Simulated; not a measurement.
Values for one crystal, relaxed and computed with DFT-r²SCAN with PAW potentials; other levels are named.

| Quantity | Value |
|---|---|
| Volume per atom | 12.60 Å³ |
| Band gap | 4.72 eV (smallest direct gap 4.75 eV) |
| Formation energy from the elements (no fitted shifts) | -3.13 eV/atom |
| Conduction-band minimum | at Γ |
| Electron effective mass | 0.40, 0.46, 0.46 mₑ (principal values) |
| Hole effective mass | 1.5, 2.2, 3.5 mₑ (principal values) |
| Valence-band maximum | on the Γ–C line, 17 % of the way from Γ (k = 0.062, 0.062, 0.000 in fractions of the reciprocal vectors) |

Task: Which compound is it?
A) CoO, nearly rock salt
B) LaZrNO2, I2_12_12_1 (Pearson symbol oI20)
C) MgAl3N3O, Pm (Pearson symbol mP8)
D) Al2O3, Cc (Pearson symbol mS20)

Result: D, Al2O3, Cc (Pearson symbol mS20)

The start of the workflow was typed in or built on a structure type; neither database checked (COD, Materials Project) lists it. It is not the phase usual at ambient conditions (space group No. 167). The r²SCAN relaxation kept the symmetry of its start; its stability against distortions is not shown here. The references are the lowest solids computed at this level, not always the standard phases (solids in place of the gases).

Potentials: the earlier of the program's two PAW sets. The files were generated under PBE; for other functionals the program regenerates the frozen cores, and for LDA and PBEsol the local potential too.
